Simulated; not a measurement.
Input, command and steps of a relaxation.

```yaml
crystal:
  lattice:
    - [4.5484769843, 0.0, 4.5484769843]
    - [0.0, -4.5484769843, 4.5484769843]
    - [4.5484769843, -4.5484769843, 0.0]
  atoms:
    - { symbol: Ge, position: [0.0, 0.5, 0.5] }
    - { symbol: Ga, position: [0.5, 0.5, 0.5] }
    - { symbol: Ga, position: [0.5, 0.0, 0.5] }
    - { symbol: Ga, position: [0.0, 0.5, 1.0] }
    - { symbol: Ga, position: [0.0, 0.0, 1.0] }
    - { symbol: Ga, position: [0.5, 0.5, 1.0] }
    - { symbol: Ga, position: [0.5, 0.0, 1.0] }
    - { symbol: "N", position: [0.125, 0.625, 0.125] }
    - { symbol: "N", position: [0.125, 0.125, 0.125] }
    - { symbol: "N", position: [0.625, 0.625, 0.125] }
    - { symbol: "N", position: [0.625, 0.125, 0.125] }
    - { symbol: "N", position: [0.125, 0.625, 0.625] }
    - { symbol: "N", position: [0.125, 0.125, 0.625] }
    - { symbol: "N", position: [0.625, 0.625, 0.625] }
    - { symbol: "N", position: [0.625, 0.125, 0.625] }
basis:
  ecutwfc: 420
  xc_grid: 2
kpoints:
  mp_grid: { grid: [3, 3, 3], shift: [0.0, 0.0, 0.0] }
hamiltonian:
  xc: pbe
scf:
  occupations: { method: gaussian, width: 0.02 }
output:
  forces: true
  stress: false
  eigenvalues: true
  write_density: true
  write_potential: true
  elf: true
  volumetric_format: npy
relax:
  adjacent_minimum: "off"
  f_tol: 0.02
  max_steps: 60
```

```bash
dft run input.yaml --threads 4 --pin off --max-ram 8192MiB --backend cpu --events-out ev --progress --plain --runs-dir out
```

These are results of DFT PBE, scalar-relativistic, plane waves, PAW, not measurements.

The cell holds a point defect: Ge on a Ga site beside a Ga vacancy, neutral.

Of 5 frames 4 are shown, positions in Å and forces in eV/Å; the SCF threshold varies from step to step.

```xyz
15
Lattice="4.5485 0.0000 4.5485 0.0000 -4.5485 4.5485 4.5485 -4.5485 0.0000" Properties=species:S:1:pos:R:3:forces:R:3 pbc="T T T" step=1 free_energy_over_end_meV_per_atom=25.02
Ge    2.2742   -4.5485    2.2742    1.0165    0.0000    0.0000
Ga    4.5485   -4.5485    4.5485   -0.2524    0.5705   -0.3570
Ga    4.5485   -2.2742    2.2742   -0.2524   -0.3570    0.5705
Ga    4.5485   -6.8227    2.2742   -0.2524    0.3570   -0.5705
Ga    4.5485   -4.5485    0.0000   -0.2524   -0.5705    0.3570
Ga    6.8227   -6.8227    4.5485    0.7908    0.0000    0.0000
Ga    6.8227   -4.5485    2.2742   -0.0693    0.0000    0.0000
N     1.1371   -3.4114    3.4114    0.4385   -0.5486   -0.5486
N     1.1371   -1.1371    1.1371   -0.5600    0.6056    0.6056
N     3.4114   -3.4114    5.6856    0.0237   -0.0334    0.0334
N     3.4114   -1.1371    3.4114    0.0237    0.0334   -0.0334
N     3.4114   -5.6856    3.4114   -0.2671    0.9415   -0.9415
N     3.4114   -3.4114    1.1371   -0.2671   -0.9415    0.9415
N     5.6856   -5.6856    5.6856    0.4385    0.5486    0.5486
N     5.6856   -3.4114    3.4114   -0.5600   -0.6056   -0.6056
15
Lattice="4.5485 0.0000 4.5485 0.0000 -4.5485 4.5485 4.5485 -4.5485 0.0000" Properties=species:S:1:pos:R:3:forces:R:3 pbc="T T T" step=2 free_energy_over_end_meV_per_atom=4.66
Ge    2.2964   -4.5485    2.2742    0.5190    0.0000    0.0000
Ga    4.5401   -4.5385    4.5492   -0.0299    0.2485   -0.2755
Ga    4.5401   -2.2735    2.2842   -0.0299   -0.2755    0.2485
Ga    4.5401   -6.8234    2.2642   -0.0299    0.2755   -0.2485
Ga    4.5401   -4.5585   -0.0007   -0.0299   -0.2485    0.2755
Ga    6.8377   -6.8227    4.5485    0.2713    0.0000    0.0000
Ga    6.8352   -4.5485    2.2742   -0.2324    0.0000    0.0000
N     1.1508   -3.4278    3.3949    0.2245   -0.2514   -0.2514
N     1.0961   -1.0906    1.1836   -0.2041    0.2625    0.2625
N     3.4105   -3.4115    5.6857    0.0390   -0.0225    0.0225
N     3.4105   -1.1370    3.4112    0.0390    0.0225   -0.0225
N     3.4316   -5.6399    3.3657   -0.2784    0.4098   -0.4098
N     3.4316   -3.4570    1.1828   -0.2784   -0.4098    0.4098
N     5.6993   -5.6692    5.7020    0.2245    0.2514    0.2514
N     5.6446   -3.4578    3.3649   -0.2041   -0.2625   -0.2625
15
Lattice="4.5485 0.0000 4.5485 0.0000 -4.5485 4.5485 4.5485 -4.5485 0.0000" Properties=species:S:1:pos:R:3:forces:R:3 pbc="T T T" step=3 free_energy_over_end_meV_per_atom=0.15
Ge    2.3060   -4.5485    2.2742   -0.1931    0.0000    0.0000
Ga    4.5379   -4.5349    4.5323    0.0123    0.0206    0.0676
Ga    4.5379   -2.2904    2.2878    0.0123    0.0676    0.0206
Ga    4.5379   -6.8066    2.2606    0.0123   -0.0676   -0.0206
Ga    4.5379   -4.5621    0.0161    0.0123   -0.0206   -0.0676
Ga    6.8525   -6.8227    4.5485   -0.0014    0.0000    0.0000
Ga    6.8405   -4.5485    2.2742    0.0853    0.0000    0.0000
N     1.1612   -3.4385    3.3843   -0.0051    0.0333    0.0333
N     1.0754   -1.0551    1.2191    0.0035    0.0142    0.0142
N     3.4215   -3.4122    5.6864    0.0039    0.0089   -0.0089
N     3.4215   -1.1363    3.4106    0.0039   -0.0089    0.0089
N     3.4204   -5.6099    3.3356    0.0279   -0.0844    0.0844
N     3.4204   -3.4871    1.2128    0.0279    0.0844   -0.0844
N     5.7097   -5.6585    5.7127   -0.0051   -0.0333   -0.0333
N     5.6238   -3.4934    3.3293    0.0035   -0.0142   -0.0142
15
Lattice="4.5485 0.0000 4.5485 0.0000 -4.5485 4.5485 4.5485 -4.5485 0.0000" Properties=species:S:1:pos:R:3:forces:R:3 pbc="T T T" step=5 free_energy_over_end_meV_per_atom=0.00
Ge    2.2984   -4.5485    2.2742    0.0030    0.0000    0.0000
Ga    4.5382   -4.5351    4.5333    0.0062    0.0024   -0.0107
Ga    4.5382   -2.2894    2.2876    0.0062   -0.0107    0.0024
Ga    4.5382   -6.8076    2.2609    0.0062    0.0107   -0.0024
Ga    4.5382   -4.5618    0.0151    0.0062   -0.0024    0.0107
Ga    6.8544   -6.8227    4.5485   -0.0120    0.0000    0.0000
Ga    6.8481   -4.5485    2.2742    0.0066    0.0000    0.0000
N     1.1600   -3.4357    3.3870    0.0013   -0.0009   -0.0009
N     1.0757   -1.0516    1.2227   -0.0020    0.0050    0.0050
N     3.4240   -3.4109    5.6852    0.0045   -0.0016    0.0016
N     3.4240   -1.1376    3.4118    0.0045    0.0016   -0.0016
N     3.4171   -5.6140    3.3397   -0.0150   -0.0132    0.0132
N     3.4171   -3.4830    1.2087   -0.0150    0.0132   -0.0132
N     5.7085   -5.6612    5.7100    0.0013    0.0009    0.0009
N     5.6242   -3.4969    3.3258   -0.0020   -0.0050   -0.0050
```

Time: 26 s on 4 threads of Arm Neoverse V1, with other jobs on the host, peak memory 0.69 GiB.